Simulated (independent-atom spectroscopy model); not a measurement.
**X-ray reflectivity of TiN / Al₂O₃ / InP**

Simulated: specular X-ray reflectivity by Parratt recursion with Névot-Croce roughness and Henke factors; no beam divergence or background; θ is the grazing angle of incidence, not 2θ. Photon energy 8047.8 eV; layers from the top.

```csv
layer,density (g/cm³),thickness (nm),roughness of its top (nm)
TiN,4.64,2,0.58
Al₂O₃,3.9,30.9,0.67
InP,4.81,substrate,0.27
```

(θ (°), log₁₀ R): (0.080, -0.01), (0.110, -0.01), (0.140, -0.02), (0.170, -0.02), (0.200, -0.03), (0.230, -0.04), (0.260, -0.05), (0.290, -0.19), (0.320, -0.68), (0.350, -1.34), (0.380, -1.37), (0.410, -1.48), (0.440, -1.88), (0.470, -1.94), (0.500, -1.91), (0.530, -2.14), (0.560, -2.40), (0.590, -2.35), (0.620, -2.36), (0.650, -2.57), (0.680, -2.77), (0.710, -2.71), (0.740, -2.70), (0.770, -2.88), (0.800, -3.09), (0.830, -3.05), (0.860, -3.01), (0.890, -3.14), (0.920, -3.37), (0.950, -3.38), (0.980, -3.30), (1.010, -3.38), (1.040, -3.60), (1.070, -3.70), (1.100, -3.60), (1.130, -3.62), (1.160, -3.81), (1.190, -3.99), (1.220, -3.92), (1.250, -3.87)

The reflectivity stays below one half from 0.32° on. Away from its ends the grid shows 7 minima deeper than 0.02 in log₁₀ R, and log₁₀ R is -3.9 at 1.25°.
